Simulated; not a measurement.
Input and command of a plane-wave DFT calculation:

```yaml
crystal:
  lattice:
    - [3.8171123562, 0.0, 0.0]
    - [0.0, 3.8171123562, 0.0]
    - [0.0, 0.0, 7.6342247124]
  atoms:
    - { symbol: V, position: [0.0, 0.5, 0.25] }
    - { symbol: V, position: [0.0, 0.5, 0.75] }
    - { symbol: V, position: [0.5, 0.0, 0.25] }
    - { symbol: V, position: [0.5, 0.0, 0.75] }
    - { symbol: V, position: [0.5, 0.5, 0.0] }
    - { symbol: V, position: [0.5, 0.5, 0.5] }
    - { symbol: Os, position: [1.0, 0.0, 0.0] }
    - { symbol: Os, position: [1.0, 0.0, 0.5] }
basis:
  ecutwfc: 420
kpoints:
  mp_grid: { grid: [6, 6, 4] }
hamiltonian:
  xc: pbe
scf:
  occupations: { method: gaussian, width: 0.1 }
output:
  forces: true
  stress: true
  eigenvalues: true
```

```bash
dft run input.yaml --threads 1 --pin off --max-ram 2560MiB --backend cpu --events-out ev --progress --plain --runs-dir out
```

Processor: Arm Neoverse V1, 1 thread, on a host shared with other jobs.

Q: How long does it run, and how much memory does it take?

A: About 14 s on 1 thread of Arm Neoverse V1, on a shared host, peak memory 0.47 GiB. It solves 66 bands at 30 k points (the mesh reduced by the symmetry that the task leaves, which can be less than the crystal's) with about 2153 plane waves, in 6 SCF iterations.
